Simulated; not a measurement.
From formation energies to a reaction energy: Ti2Sn

Computed with an electronic-structure code, DFT PBE, scalar-relativistic, plane waves, PAW. All cells share a 420 eV cutoff and Γ-centred k meshes spaced at most about 0.3 Å⁻¹ (about 0.25 or finer for metals, 2π included). Spin is collinear in cells that carry moments; the others ran without spin or lost their moments.

Formation energies are uncorrected and refer to the elements' standard structures at the same level. The references include grey tin.

All energies are static (0 K, no zero-point motion). The magnetic state reached may not be the lowest.

A trial structure of Ti2Sn (reached from: random cell; relaxed: space group R-3m (No. 166), a = 4.956 Å, c = 8.493 Å) has a formation energy of 0.072 eV/atom. At its composition the lowest mixture among the elements and 5 reference phases computed alike (others may be missing) consists of these:

| phase | source | ΔE_f (eV/atom) |
| --- | --- | --- |
| Ti3Sn (Cmcm) | Materials Project | -0.300 |
| Ti5Sn3 (P6_3/mcm) | COD | -0.350 |

Question: Write the balanced decomposition and find its energy per atom, per formula unit and per mole of formula units.

Answer: Balancing Ti and Sn gives 4 Ti2Sn → Ti3Sn + Ti5Sn3. The left side holds 12 atoms, and the products take 4/12 (Ti3Sn) and 8/12 (Ti5Sn3) of them. The mixture therefore lies at 4/12 × (-0.300) + 8/12 × (-0.350) = -0.333 eV/atom. The reaction energy is -0.333 − (0.072) = -0.405 eV/atom. Times 3 atoms that is -1.215 eV per Ti2Sn, and times 96.485 it is -117 kJ per mole of Ti2Sn. Decomposition is downhill, so the trial structure is unstable against this mixture.
